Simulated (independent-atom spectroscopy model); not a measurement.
## In₂AsPt₈: ion backscattering

Material: In₂AsPt₈, density 17.187 g/cm³ (from a DFT-relaxed cell). Calculated for a thin film: kinematic factor at the mean atomic weight, Rutherford cross section in the laboratory frame with L'Ecuyer screening, area = atoms × cross section. Energy loss, isotope splitting and nuclear resonances are left out, resolution is ideal, and atoms about as light as the ion give no peak.

Conditions: 2 MeV ⁷Li ions, scattering angle 120°.

| energy (keV) | assignment | relative intensity | kinematic factor | cross section (b/sr) |
| --- | --- | --- | --- | --- |
| 1509 | As | 2.3 | 0.7544 | 5.54 |
| 1665 | In | 10.0 | 0.8323 | 12.2 |
| 1795 | Pt | 100.0 | 0.8977 | 30.7 |
